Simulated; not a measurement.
HfSi2 (C49 type, space group Cmcm)

```xyz
6
Lattice="1.8414 -7.2990 0.0000 1.8414 7.2990 0.0000 0.0000 0.0000 3.6582" Properties=species:S:1:pos:R:3 pbc="T T T"
Si     1.8414    -6.5060     2.7437
Si     1.8414     6.5060     0.9146
Si     1.8414     3.6531     2.7437
Si     1.8414    -3.6531     0.9146
Hf     1.8414    -1.5403     2.7437
Hf     1.8414     1.5403     0.9146
```

Equation-of-state scan: isotropic scaling of the cell above, V₀ being its volume. The atoms relax within the cell's symmetry.

Method: PBE (plane waves to 420 eV, PAW, scalar-relativistic). k mesh 13×13×13 (Γ-centred), Fermi-Dirac smearing 0.05 eV. The energy includes the smearing's −TS. Compression counts positive. With the shape held, the modulus is that of even scaling; a crystal free to change shape is softer. HfSi2 is run without spin polarisation. HfSi2 was relaxed with its symmetry unable to fall. Relaxed HfSi2 has the space group of a phase filed in the COD or a table of measured cells, and wasn't matched to it further. Spin-orbit coupling is left out, though Hf is heavy. ΔE is measured from the relaxed starting cell. The last digit holds for this mesh only.

| V (Å³/atom) | ΔE (meV/atom) |
|---|---|
| 13.767 | 232.1 |
| 14.291 | 139.5 |
| 14.816 | 73.8 |
| 15.340 | 30.9 |
| 15.865 | 7.3 |
| 16.389 | 0.0 |
| 16.914 | 6.5 |
| 17.438 | withheld |
| 17.962 | 52.8 |
| 18.487 | 89.3 |
| 19.011 | 132.7 |

Question: Fit a third-order Birch-Murnaghan form (E₀, V₀, B₀, B₀′ free) to the given rows and predict ΔE at V = 17.438.

Answer: Least squares on the 10 given rows: ΔE = E₀ + (9V₀B₀/16)·y²·[2 + (B₀′ − 4)y], y = (V₀/V)^(2/3) − 1, with V₀ = 16.390 Å³/atom, B₀ = 131.2 GPa (160.2 GPa = 1 eV/Å³; the term in eV is multiplied by 1000), B₀′ = 4.18, E₀ = 0.04 meV/atom; root-mean-square residual 0.06 meV/atom. At 17.438 the fit gives 24.7 meV/atom; the calculation gives 24.7 meV/atom, the same to the digits shown. For the pressure the fit gives -7.1 GPa against the computed -7.1 GPa.

(A scan under strain: stresses follow from slopes of the energy per volume, elastic moduli from its curvatures.)
